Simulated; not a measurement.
Levels of theory on AcB (WC-type start)

The compound was started in one structure type and brought to zero pressure at each level (plane-wave PAW code unnamed, Gaussian smearing of 0.05 eV, scalar-relativistic unless SOC, spin–orbit coupling, is named).

The start came from a table of structure types; no claim is made that the compound takes it.

The cell at PBEsol (neighbours within 15 % of each site's shortest distance, so a longer bond may be listed from one end only): It takes space group P-6m2 (No. 187, hexagonal). The conventional cell has a = 4.041 Å, b = 4.041 Å, c = 3.389 Å, α = 90.00°, β = 90.00°, γ = 120.00°. Ac (site symmetry -6m2) is surrounded by 6 B at 2.88 Å. Around B (site symmetry -6m2) lie 6 Ac at 2.88 Å.

```tsv
level	cutoff (eV)	k-mesh	final group	a (Å)	c (Å)	V (Å³/atom)	gap (eV)	B0 (GPa)	E_f (eV/atom)
PBEsol	600	10×10×10	P-6m2	4.041	3.389	23.97	metal	55	0.74
r²SCAN	600	10×10×10	P-6m2	4.133	3.420	25.29	metal	54	0.66
```

Problem. Estimate the row for PBE (600 eV, 10×10×10 mesh).

Solution. final group P-6m2, a (Å) 4.095, c (Å) 3.455, V (Å³/atom) 25.09, gap (eV) metal, B0 (GPa) 53, E_f (eV/atom) 0.73.

Volumes against PBE: PBEsol −4.5 %, r²SCAN +0.8 %. PBEsol < PBE is the usual order of volumes: a stronger gradient correction lowers the energy of inhomogeneous, expanded densities and so lengthens the bonds (here 1.5 % in length from PBEsol to PBE, a third of the change in volume). The formation energy spans 0.08 eV/atom over the functionals (r²SCAN lowest, PBEsol highest); the spread holds the functional's effect on the elements as well as on the compound.

Spin–orbit coupling is left out, which matters for the heaviest elements here. The PAW datasets are PBE ones. In AcB the metal gives fewer electrons than the anions want; such holes in the anion p band tend to pair the anions or to polarise, which a symmetric cell run without spin polarisation may not show, so these metals and their energies are less sure. E_f is the formation energy from the elements run alike, at 0 K, without zero-point energy; it is good to about 0.01 eV/atom as a calculation.

All runs used the PAW datasets of the set soft_2.

Wall time of the runs with 2 atoms in the input, where recorded: PBEsol fixed-volume relaxation (4 runs), 6.3 to 7.5 s each on 4 threads; PBEsol single point, 14 s on 4 threads; PBE fixed-volume relaxation (7 runs), 14 to 20 s each on 2 threads; PBE single point, 37 s on 2 threads; r2SCAN fixed-volume relaxation (5 runs), 61 to 66 s each on 2 threads; r2SCAN single point, 1.8 min on 2 threads. They ran on Arm Neoverse V2 (where recorded). This isn't a like-for-like benchmark. Some hosts were shared with other jobs. The program was a development build.
